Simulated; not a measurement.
Relaxed candidate structures of P:

A. Pm-3m (No. 221), cP1, AFLOW prototype A_cP1_221_a (A_h); a = b = c = 2.421 Å, α = β = γ = 90.00°; P 1b (0.500, 0.500, 0.500)

B. R-3m, hexagonal axes (No. 166), hR2, AFLOW prototype A_hR2_166_c (A7, as in As); a = b = 3.4407 Å, c = 8.7865 Å, α = β = 90.00°, γ = 120.00°; P 6c (0.000, 0.000, 0.234)

C. P4₃2₁2 (No. 96), tP12; a = b = 5.192 Å, c = 6.899 Å, α = β = γ = 90.00°; P 4a (0.167, 0.167, 0.000); P 8b (0.245, 0.306, 0.327)

D. Fd-3m, origin choice 1 (No. 227), cF8, diamond type; a = 5.374 Å, b = 5.374 Å, c = 5.374 Å, α = 90.00°, β = 90.00°, γ = 90.00°; P 8a (0.000, 0.000, 0.000)

E. R-3m, hexagonal axes (No. 166), hR12; a = b = 5.384 Å, c = 29.222 Å, α = β = 90.00°, γ = 120.00°; P 18h (0.278, 0.139, 0.129); P 18h (0.180, 0.360, 0.026)

Q: Rank these by energy per atom (lowest first), as PBEsol (plane waves to 420 eV, PAW, scalar-relativistic) gives it.

A: B (reference, the lowest among the structures calculated here), A (+0.03 eV/atom), C (+0.30 eV/atom), E (+0.32 eV/atom), D (+0.57 eV/atom)

3 runs with a doubtful electronic state, a coarser numerical grid, an end not at rest or a source that can't be used are left out. 1 generated cell of layers, chains or molecules, poorly bound without dispersion, is left out. Each run could gain symmetry but not lose that of its start, so entries can be saddle points. From databases, or of a type measured for this composition: R-3m, hR2, AFLOW prototype A_hR2_166_c (A7, as in As); phosphorus takes this structure under pressure, and the simple cubic one (A) at still higher pressure. C, D and E are hypothetical cells that started from structure types of other elements. E has relaxed far from its start (α-boron) into separate layers, which are also poorly bound without dispersion, so its order against C holds only for this functional. Orthorhombic black phosphorus, the stable form at ambient pressure, is not among the candidates. Static energies at zero pressure. No spin polarisation in the result.
